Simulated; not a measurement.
**Calculated with an electronic-structure code: Si6I, settings compared**

input.yaml:

```yaml
crystal:
  lattice:
    - [5.170649, 0.0, 0.0]
    - [0.0, 5.170649, 0.0]
    - [0.0, 0.0, 5.170649]
  atoms:
    - { symbol: I, position: [0.5, 0.5, 0.5] }
    - { symbol: Si, position: [0.0, 0.0, 0.3019] }
    - { symbol: Si, position: [0.0, 0.0, 0.6981] }
    - { symbol: Si, position: [0.3019, 0.0, 0.0] }
    - { symbol: Si, position: [0.6981, 0.0, 0.0] }
    - { symbol: Si, position: [0.0, 0.3019, 0.0] }
    - { symbol: Si, position: [0.0, 0.6981, 0.0] }
  symmetry: { tolerance: 0.0003 }
kpoints:
  mp_grid: { grid: [4, 4, 4], shift: [0, 0, 0] }
magnetization:
  spin_polarized: false
scf:
  occupations: { method: cold, width: 0.0307 }
hamiltonian:
  pseudopotentials: { kind: paw }
  xc: pbe
basis:
  ecutwfc: 420
output:
  forces: true
  stress: true
  eigenvalues: true
  write_density: true
  write_potential: true
  elf: true
  volumetric_format: npy
relax:
  max_steps: 40
  cell: {}
```

The command:

```bash
dft run input.yaml --threads 1 --pin off --max-ram 2560MiB --backend cpu --events-out ev --progress --plain --runs-dir out
```

Origin of the cell: a known structure type with other elements, at an estimated volume, so it need not be a known compound.

Output of this run (shortened):

```
SCF iter   1: F=—  HF=-11319.155574 eV  Δρ=7.14e-3  dr2=8.24e-2
SCF iter   2: F=—  HF=-11319.147120 eV  S|Δr|=    0.00e0  Δρ=4.13e-3  dr2=2.53e-2  defer=10
SCF iter   3: F=—  HF=-11319.142762 eV  S|Δr|=    0.00e0  Δρ=5.47e-4  dr2=7.72e-4  defer=22
SCF iter   4: F=—  HF=-11319.142721 eV  S|Δr|=    0.00e0  Δρ=2.17e-4  dr2=1.39e-4  defer=22
SCF iter   5: F=—  HF=-11319.142725 eV  S|Δr|=    0.00e0  Δρ=8.15e-5  dr2=2.43e-5  defer=22
SCF iter   6: F=—  HF=-11319.142854 eV  S|Δr|=    0.00e0  Δρ=2.72e-5  dr2=1.59e-6  defer=22
SCF iter   7: F=-11319.142855 eV  HF=-11319.142855 eV  S|Δr|=    0.00e0  Δρ=5.92e-6  dr2=7.80e-8
relax step   1: F+E_penalty+E_count = -11319.142855 eV  Δ(F+E_penalty+E_count) = +0.000e0 eV  max|allowed force component| = 6.030e-1 eV/Å  Δτ_max = 0.0000 Å  P = +29.405 GPa  Ω = 138.240 Å³ […]
relax step   2: F+E_penalty+E_count = -11321.881444 eV  Δ(F+E_penalty+E_count) = -2.739e0 eV  max|allowed force component| = 1.364e0 eV/Å  Δτ_max = 0.0260 Å  P = +13.989 GPa  Ω = 159.883 Å³ […]
relax step   3: F+E_penalty+E_count = -11323.039759 eV  Δ(F+E_penalty+E_count) = -1.158e0 eV  max|allowed force component| = 2.209e-1 eV/Å  Δτ_max = 0.0050 Å  P = +2.716 GPa  Ω = 183.460 Å³ […]
relax step   4: F+E_penalty+E_count = -11323.109261 eV  Δ(F+E_penalty+E_count) = -6.950e-2 eV  max|allowed force component| = 4.710e-2 eV/Å  Δτ_max = 0.0000 Å  P = +0.635 GPa  Ω = 190.325 Å³ […]
relax step   5: F+E_penalty+E_count = -11323.113648 eV  Δ(F+E_penalty+E_count) = -4.387e-3 eV  max|allowed force component| = 2.356e-3 eV/Å  Δτ_max = 0.0002 Å  P = -0.002 GPa  Ω = 192.747 Å³ […]
relax step   6: F+E_penalty+E_count = -11323.156015 eV  Δ(F+E_penalty+E_count) = -4.237e-2 eV  max|allowed force component| = 1.068e-2 eV/Å  Δτ_max = 0.0000 Å  P = +0.263 GPa  Ω = 192.747 Å³  stress off target by 2.63e-1 GPa […]
relax step   7: F+E_penalty+E_count = -11323.156908 eV  Δ(F+E_penalty+E_count) = -8.929e-4 eV  max|allowed force component| = 3.969e-3 eV/Å  Δτ_max = 0.0010 Å  P = +0.017 GPa  Ω = 193.879 Å³ […]
relax step   8: F+E_penalty+E_count = -11323.157039 eV  Δ(F+E_penalty+E_count) = -1.310e-4 eV  max|allowed force component| = 3.956e-3 eV/Å  Δτ_max = 0.0000 Å  P = +0.016 GPa  Ω = 193.879 Å³  stress off target by 1.62e-2 GPa […]
SCF 8 converged in 7 iterations: F = -11323.157039 eV  dr2 = 1.16e-11
basis re-selected at this cell: Δ(F+E_penalty+E_count) = -1.310e-4 eV, ΔP = -0.000 GPa vs the last step (what re-selecting the basis moved, of the pressure what is left beyond the Pulay corre […]
SCF converged after 7 iterations
Stability not checked: this state was not tested for a lower state beside it, because cold or Methfessel-Paxton smearing, or corrected tetrahedra, fill the levels in a way that the test cannot read (fill_not_monotonic; […]
Free energy (F): -11323.157039 eV
Harris-Foulkes:  -11323.157039 eV  (|F-HF|=7.28e-12)
Internal energy: -11323.159802 eV  (E = F + TS)
E sigma→0 (E₀):  -11323.157960 eV
Entropy (-TS):   0.002763 eV (0.395 meV/atom)
Fermi energy:    4.608020 eV
--- Per-component energies (eV) ---
  E_band       = -420.691611
  E_kinetic    = 424.676394
  E_local      = -2697.028464  (includes V_loc(G=0)·N_el)
  E_nonlocal   = 64.465668
  E_hartree    = 1310.214729
  E_xc         = -455.640870
  E_vxc        = -403.933453  (∫ρ·V_xc dr)
  E_paw        = -7890.733437  (= ΣΔE_a)
  E_vpaw       = -429.301318  (= ΣTr[D̂ρ^β])
  E_aug_tail   = -0.000010  (compensation charges beyond the density's cutoff)
  E_ewald      = -2079.113813
  E_smearing   = 0.002763  (= −TS)
  Σ components = -11323.157039   (vs F -11323.157039, Δ=0.00e0)
--- Forces (eV/Å), atoms counted from 1 ---
  atom   1  I     -0.000000    -0.000000     0.000000
  atom   2  Si    -0.000000    -0.000000     0.003956
  atom   3  Si     0.000000     0.000000    -0.003956
  atom   4  Si     0.003956     0.000000     0.000000
  atom   5  Si    -0.003956    -0.000000    -0.000000
  atom   6  Si     0.000000     0.003956    -0.000000
  atom   7  Si    -0.000000    -0.003956     0.000000
  max |Σ_I F_I| component: 3.99e-17 eV/Å
--- Stress (GPa, compression-positive) ---
        0.016240      -0.000000       0.000000
       -0.000000       0.016240       0.000000
        0.000000       0.000000       0.016240
  P = ⅓ Tr σ = 0.0162 GPa (0.162 kbar)
--- Relaxed structure (6 steps of the walk, 6 accepted, 2 SCFs on fresh bases) ---
  F+E_penalty+E_count = -11323.157039 eV   max|allowed force component| = 3.956e-3 eV/Å   (the final SCF, on the basis selected at the relaxed cell)
  cell:  # Å, volume = 193.8789 Å³
    - [5.787755, 0.0, 0.0]
    - [0.0, 5.787755, 0.0]
    - [0.0, 0.0, 5.787755]
  atoms:
    - { symbol: I, position: [0.500000, 0.500000, 0.500000] }
    - { symbol: Si, position: [2.873e-19, 0.0, 0.297611] }
    - { symbol: Si, position: [2.873e-19, 0.0, 0.702389] }
    - { symbol: Si, position: [0.297611, 0.0, 0.0] }
    - { symbol: Si, position: [0.702389, 0.0, 0.0] }
    - { symbol: Si, position: [2.873e-19, 0.297611, 0.0] }
    - { symbol: Si, position: [2.873e-19, 0.702389, 0.0] }
```

The same input was run again with these changes:

1. `scf.n_extra_bands` default → 8
2. `basis.ecutwfc` 420 → "36.7 Ry"; `hamiltonian.pseudopotentials` { kind: paw } → { kind: nc }
3. `basis.xc_grid` default → 4; `scf.occupations.method` cold → gaussian; `scf.occupations.width` 0.0307 → 0.01
4. `magnetization` { spin_polarized: false } → { spin_polarized: true, spin_orbit: true }; `hamiltonian.pseudopotentials` { kind: paw } → { kind: nc }; `scf.max_iter` default → 100; typed moments: none

```tsv
run	end	SCF iterations	volume (Å³/atom)	max force component (eV/Å)	moment (μB)	ΔE(σ→0) (meV/atom)
base	converged	56	27.70	0.004	–	0
1	converged	57	27.70	0.004	–	0.00
2	converged	53	27.71	0.001	–	–
3	converged	55	27.70	0.005	–	-0.09
4	input refused	0	–	–	–	–
```

Energies are compared only where functional, datasets, charge and starting cell are the same.

Caveats of the base run: no moments, though an odd count or open d shells may carry them; no spin-orbit coupling, though heavy elements are present; the k mesh is coarse if the cell is a metal; the relaxation held the start's symmetry, so the end may be a saddle point.

Run 2: the cutoff lies below the datasets' advice.

The base run ran for 23 s of wall time on 1 CPU thread(s) of a shared host, from the program's own first density.
